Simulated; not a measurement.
ZnF2 (rutile), relaxed and computed with several functionals (plane waves, PAW).

```tsv
functional	a (Å)	c (Å)	V (Å³/atom)	gap (eV)	B₀ by P(V) fit (GPa)
HSE06	4.741	3.142	11.77	6.10	102
LDA	4.631	3.088	11.03	3.45	125
PBE	4.801	3.175	12.20	3.52	89.1
PBEsol	4.717	3.129	11.60	3.45	105
r²SCAN	…	…	…	…	…
```

Q: What belongs in the gaps?

A: 
- r²SCAN, a (Å): 4.702
- r²SCAN, c (Å): 3.127
- r²SCAN, V (Å³/atom): 11.53
- r²SCAN, gap (eV): 4.28
- r²SCAN, B₀ by P(V) fit (GPa): 114

All cells were relaxed under the symmetry of their starts (and spin orders); stability against distortions was not tested throughout.

Potentials: the later of the program's two PAW sets.

The program is a plane-wave DFT code.
